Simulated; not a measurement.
TiPbO$_{3}$ (cubic perovskite)

```yaml
crystal:
  lattice:
    - [3.93504, 0.00000, 0.00000]
    - [0.00000, 3.93504, 0.00000]
    - [0.00000, 0.00000, 3.93504]
  atoms:
    - { symbol: Pb, position: [0.00000, 0.00000, 0.00000] }
    - { symbol: Ti, position: [0.50000, 0.50000, 0.50000] }
    - { symbol: O, position: [0.00000, 0.50000, 0.50000] }
    - { symbol: O, position: [0.50000, 0.50000, 0.00000] }
    - { symbol: O, position: [0.50000, 0.00000, 0.50000] }
```

The slice is a {210} plane (indices of the conventional cell) through the point (0.500, 0.500, 0.000) (fractional), spanned by u = [100] and v = [021] in vectors of this cell: u (3.94 Å) and v (8.80 Å, at 90° to u). It covers one period; positions are fractions (u, v).

Method: r2SCAN (plane waves to 500 eV, PAW, scalar-relativistic). k mesh 8×8×8. These are valence fields of a PAW run, semicore shells included where kept as valence: close to a nucleus they are smooth pseudo fields. Spin-orbit coupling is left out, though Pb is heavy. This is a high-temperature form of TiPbO3. TiPbO3 is run without spin polarisation. TiPbO3 was relaxed with its symmetry unable to fall.

Predict the map of the electrostatic potential energy of an electron, from the cell's mean on the slice.


```
|xxx89888898xx|
|xx8876556788x|
|8887520025788|
|9985100001589|
|9974000000479|
|9974000000479|
|9985100001589|
|8887410014788|
|7788754457887|
|3467888888764|
|0005788887500|
|xx005xxxx500x|
|xxx02xxxx20xx|
|xxx0xxxxxx0xx|
|xxx02xxxx20xx|
|xx005xxxx500x|
|0005788887500|
|3467888888764|
|7788754457887|
|8887410014788|
|9985100001589|
|9974000000479|
|9974000000479|
|9985100001589|
|8887520025788|
|xx8876556788x|
|xxx89888898xx|
|xxx89988998xx|
```
Scale: ten equal steps from 1.00 (start of '0') to 9.86 (end of '9'), in the order '0123456789'. Values: electrostatic potential energy of an electron, from the cell's mean, in eV. The map has 13 points along u (one character each, u = 0 at the left) and 28 along v (v = 0 in the bottom row). Points within 0.8 Å of a nucleus are blanked (x), as the pseudised field means little there. Values under 1 eV are set to 1. The zero, the cell's mean, hangs on the PAW cores.
